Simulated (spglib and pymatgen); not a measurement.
```
CsCaBr3
1.0
    5.70867     0.00000     0.00000
    0.00000     5.70867     0.00000
    0.00000     0.00000     5.70867
Cs Ca Br
1 1 3
Direct
  0.00000   0.00000   0.00000
  0.50000   0.50000   0.50000
  0.50000   0.00000   0.50000
  0.00000   0.50000   0.50000
  0.50000   0.50000   0.00000
```

Task: Compute the reciprocal basis b1, b2, b3 (a_i·b_j = 2π δ_ij).

Result: rows in 1/Å:
```
1.1006  0.0000  0.0000
0.0000  1.1006  0.0000
0.0000  0.0000  1.1006
```

Zone volume 1.333 Å⁻³.

Task: How many irreducible k-points remain of a Γ-centred 4×4×4 mesh, with time reversal?

Result: 10 of 64.

Structure: Materials Project mp-30056, relaxed with DFT. Analysis: spglib and pymatgen, 0.01 Å.
